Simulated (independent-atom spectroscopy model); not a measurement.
Simulated ion backscattering from a thin film (Rutherford cross sections with L'Ecuyer screening, mean atomic weights, no energy loss or resonances); ideal resolution, and atoms about as light as the ion give no peak. Conditions: 2 MeV ⁷Li ions, scattering angle 150°.

Q: Which composition gives this spectrum?

```tsv
energy (keV)	relative intensity
343	2.1
1656	100.0
```

In this model the signal per atom, relative to the largest, is 0.0138 for the peak at 343, 1.00 for the peak at 1656.

A. LaO
B. La₂O₃
C. La₂O
D. La₃O

A: B. Assignments: 343 O, 1656 La. Intensity over signal per atom gives O 2.1/0.0138 ≈ 150, La 100.0/1.00 ≈ 100, in the ratio 3 : 2.
